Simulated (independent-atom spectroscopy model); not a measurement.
KNaS₂O₇: X-ray fluorescence

Material: KNaS₂O₇, density 2.423 g/cm³ (from a DFT-relaxed cell). Simulated primary fluorescence of a thick homogeneous sample (Sherman equation, xraylib cascade cross sections); no secondary enhancement or detector response. Only a fixed set of main lines is modelled (Kα, Kβ; from Sc Lℓ, Lη, Lα, Lβ1-4,6,15, Lγ1-3; from Gd Mα and Mβ, which are rough), and Siegbahn partners within 80 eV are merged at their weighted mean. Lines under 1 keV or 0.3 % are left out.

Input settings:

```yaml
task: "xrf"
elements: ["K", "Na", "S", "O"]
counts: [1, 1, 2, 7]
density: 2.423   # g/cm^3
photon_energy: 8.048   # keV
incidence_angle: 45   # deg
take_off_angle: 45   # deg
```

Conditions: 8.048 keV photons, incidence 45°, take-off 45° from the surface.

```csv
energy (keV),assignment,relative intensity,depth (μm)
1.041,"Na Kα1,2",0.30,0.90
2.307,"S Kα1,2",58.2,5.6
2.464,"S Kβ1,3",4.2,6.6
3.313,"K Kα1,2",100.0,6.1
3.590,"K Kβ1,3",14.0,7.3
```

The depth is the 1/e sampling depth of each line in this geometry.

Task: How do the shares of the listed intensity compare with the atomic fractions?

Result: K: 64.5 % of the intensity, 9.1 % of the atoms; S: 35.3 % of the intensity, 18.2 % of the atoms; Na: 0.2 % of the intensity, 9.1 % of the atoms. Excitation, fluorescence yield and absorption in the matrix differ from line to line. No peak is listed for O (not excited, outside the range or under the cut).
